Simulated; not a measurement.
**A run on ThB₂O₅**

```yaml
crystal:
  lattice:
    - [5.7725, -3.4685, 0.0]
    - [5.7725, 3.4685, 0.0]
    - [-2.0461131109, 0.0, 10.0569672435]
  atoms:
    - { symbol: Th, position: [0.9863684697, 0.3772967831, 0.3068081326] }
    - { symbol: Th, position: [0.6227032169, 0.0136315303, 0.1931918674] }
    - { symbol: Th, position: [0.0136315303, 0.6227032169, 0.6931918674] }
    - { symbol: Th, position: [0.3772967831, 0.9863684697, 0.8068081326] }
    - { symbol: B, position: [0.7733996896, 0.277075469, 0.4997843039] }
    - { symbol: B, position: [0.722924531, 0.2266003104, 1.0002156961] }
    - { symbol: B, position: [0.2266003104, 0.722924531, 0.5002156961] }
    - { symbol: B, position: [0.277075469, 0.7733996896, -0.0002156961] }
    - { symbol: B, position: [0.1725963468, 0.5569240163, 0.1399377126] }
    - { symbol: B, position: [0.4430759837, 0.8274036532, 0.3600622874] }
    - { symbol: B, position: [0.8274036532, 0.4430759837, 0.8600622874] }
    - { symbol: B, position: [0.5569240163, 0.1725963468, 0.6399377126] }
    - { symbol: O, position: [0.284265968, 0.3504879283, 0.18999989] }
    - { symbol: O, position: [0.6495120717, 0.715734032, 0.31000011] }
    - { symbol: O, position: [0.715734032, 0.6495120717, 0.81000011] }
    - { symbol: O, position: [0.3504879283, 0.284265968, 0.68999989] }
    - { symbol: O, position: [0.0530054074, 0.3241550865, 0.8445052778] }
    - { symbol: O, position: [0.6758449135, 0.9469945926, 0.6554947222] }
    - { symbol: O, position: [0.9469945926, 0.6758449135, 0.1554947222] }
    - { symbol: O, position: [0.3241550865, 0.0530054074, 0.3445052778] }
    - { symbol: O, position: [0.3960032703, 0.8968307069, 0.0316299378] }
    - { symbol: O, position: [0.1031692931, 0.6039967297, 0.4683700622] }
    - { symbol: O, position: [0.6039967297, 0.1031692931, 0.9683700622] }
    - { symbol: O, position: [0.8968307069, 0.3960032703, 0.5316299378] }
    - { symbol: O, position: [0.8373200863, 0.2110486878, 0.1252612106] }
    - { symbol: O, position: [0.7889513122, 0.1626799137, 0.3747387894] }
    - { symbol: O, position: [0.1626799137, 0.7889513122, 0.8747387894] }
    - { symbol: O, position: [0.2110486878, 0.8373200863, 0.6252612106] }
    - { symbol: O, position: [0.2943294172, 0.6331957471, 0.0876911489] }
    - { symbol: O, position: [0.3668042529, 0.7056705828, 0.4123088511] }
    - { symbol: O, position: [0.7056705828, 0.3668042529, 0.9123088511] }
    - { symbol: O, position: [0.6331957471, 0.2943294172, 0.5876911489] }
kpoints:
  mp_grid: { grid: [0, 4, 3] }
scf:
  occupations: { method: fermi_dirac, width: 0.02 }
  max_iter: 60
hamiltonian:
  xc: pbe
  pseudopotentials: { kind: paw }
output:
  forces: true
  stress: true
  populations: true
  efg:
    quadrupole_moments_barn: { B: 0.04059, O: -0.02558 }
    contact_densities: true
```

```sh
dft run input.yaml --threads 1 --pin off --max-ram 3072MiB --backend cpu --events-out ev --progress --plain --runs-dir out
```

(1) Does this calculation finish, and if not, why?

## Answers

(1) The input was rejected before any iteration. The input holds a mesh with a zero. The program says:

```
Error: invalid value for `kpoints.mp_grid.grid`: each dimension must be in 1..=255
```

Against a sound input the change was `kpoints.mp_grid.grid`: [4, 4, 3] → [0, 4, 3]; `scf.max_iter`: not typed → 60.

With the sound settings the run converges and gives V_zz (10²¹ V/m²) Th 23.7 (η 0.49), B5 2.45 (η 0.16), B9 2.41 (η 0.16), O13 4.75 (η 0.67), O17 4.67 (η 0.81), O21 4.74 (η 0.80), among others; a site carries the number of its first atom in the input. These hold for the positions as typed, which a relaxation reached. Spin–orbit coupling is left out, which shifts gradients on Th by tens of per cent. The database positions were far from equilibrium, so the relaxed structure may not be the compound's real one.
